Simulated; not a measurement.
**Structure search for TmH**

These are results of DFT PBE, scalar-relativistic, plane waves, PAW, and for the lanthanide a 4f-in-core norm-conserving potential, in the program, not measurements. Settings: cutoff 690 eV, Γ-centred meshes spaced at most about 0.3 Å⁻¹, and about 0.25 Å⁻¹ or finer for metals (2π included), Gaussian smearing. No spin polarisation.

The zero of energy is the elements' standard structures at the same level (H₂ as a molecule); no fitted shifts are applied.

These are static total energies at zero pressure. The comparison covers the computed candidates alone. With hydrogen, zero-point motion can shift formation energies by some tens of meV/atom.

Invented guesses were relaxed alike, and ends that match in structure were merged. ΔE counts from the first row. Coordination counts H atoms around Tm (those within 1.25 times the shortest such distance or 1.15 times the sum of covalent radii, 1.27 where that leaves under three; a plus sign parts nearer from farther groups). The ends were matched against large subsets of the Crystallography Open Database and the Materials Project, so a missing match doesn't prove that a structure is unreported.

```csv
#,reached from,type and space group,atoms,Å³/atom,coordination,ΔE (meV/atom),gap on mesh (eV),in databases
1,BaS type (Fm-3m),"rock salt, Fm-3m (No. 225)",2,14.1,Tm 6,0,0.00,no match
2,SmCd type (Pm-3m),"caesium chloride, Pm-3m (No. 221)",2,15.2,Tm 8,597,0.00,no match
3,random cell,"NaTl (B32), Fd-3m (No. 227)",4,19.7,Tm 4+6,1557,0.00,no match
```

The lowest: Space group Fm-3m (No. 225), cubic, a = 4.831 Å. Around Tm lie 6 H at 2.42 Å; H is surrounded by 6 Tm at 2.42 Å. Its energy over the elements is −0.31 eV/atom. Whether it is stable depends on the other phases of the system, which aren't compared here. An observed structure of this formula, if there is one, may be missing.

```
Tm H
1.0
     0.00000    2.41556    2.41556
     2.41556    0.00000    2.41556
     2.41556    2.41556    0.00000
Tm H
1 1
Direct
  0.00000 0.00000 0.00000
  0.50000 0.50000 0.50000
```

The second: Space group Pm-3m (No. 221), cubic, a = 3.121 Å. Around Tm lie 8 H at 2.70 Å and 6 Tm at 3.12 Å; H has 8 Tm at 2.70 Å and 6 H at 3.12 Å. Counting H atoms around Tm, the first has Tm 6 and the second has Tm 8. Cells relaxed within their symmetry can be saddle points. Some structure types and database cells were kept out of the candidates from the start, so a known form may be missing.

The lanthanide is trivalent by construction, without f bands, f moments or other valences. The reference runs of the other elements, and any phases without the lanthanide, used 420 eV, which shifts energies against them by under 10 meV/atom. The lanthanide's reference is the lowest of its hcp, dhcp and fcc cells.
